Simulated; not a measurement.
**Is this SnBiO₂ stable against decomposition?**

Method: DFT PBE, scalar-relativistic, plane waves, PAW. Settings: cutoff 420 eV, Γ-centred meshes spaced at most about 0.3 Å⁻¹, and about 0.25 Å⁻¹ or finer for metals (2π included), Gaussian smearing. No spin polarisation.

Energies over the elements count from the elements' standard structures at the same level (O₂ as a molecule), with no fitted energy shifts. The references include grey tin.

All energies are static (0 K, no zero-point motion). These runs have no spin–orbit coupling, which can matter for Bi. In SnBiO2 Pmmm an odd number of electrons in the primitive cell allows no gap without spin; a larger cell or a magnetic state could open one.

The competitors are the elements and 15 reference phases of this chemical system (from databases or known types, among them Bi13O20, Bi2O3, Bi2O5, Bi3O2, Bi4O7, BiO2, Sn2O, Sn3Bi), relaxed at the same level; other known phases may be missing.

The candidate was reached from: CuPtO2 type (Pmmm).

```cif
data_structure
_symmetry_space_group_name_H-M 'Pmmm'
_symmetry_Int_Tables_number 47
_cell_length_a 3.4321
_cell_length_b 3.4381
_cell_length_c 6.3835
_cell_angle_alpha 90.000
_cell_angle_beta 90.000
_cell_angle_gamma 90.000
_cell_volume 75.33
loop_
_atom_site_label
_atom_site_type_symbol
_atom_site_symmetry_multiplicity
_atom_site_Wyckoff_symbol
_atom_site_fract_x
_atom_site_fract_y
_atom_site_fract_z
_atom_site_occupancy
Sn1 Sn 1 h 0.50000 0.50000 0.50000 1
Bi1 Bi 1 a 0.00000 0.00000 0.00000 1
O1 O 2 r 0.00000 0.50000 0.73928 1
```

Problem. Into what would it decompose?

Solution. Its formation energy is -0.901 eV/atom. The lowest competing mixture at this composition is this:

```csv
phase,space group,source,share of atoms,ΔE_f (eV/atom)
Bi,-,element,0.2500,0.000
SnO2,P4_2/mnm (No. 136),Materials Project,0.7500,-1.612
```

The mixture lies at -1.209 eV/atom, and the candidate lies 0.31 eV/atom above it. The candidate matches no cell in the subsets of the Crystallography Open Database and the Materials Project at hand. A phase this far over the hull is unlikely to be made. Shaken at random and relaxed again it fell by 43 meV/atom, so it probably isn't a firm minimum.
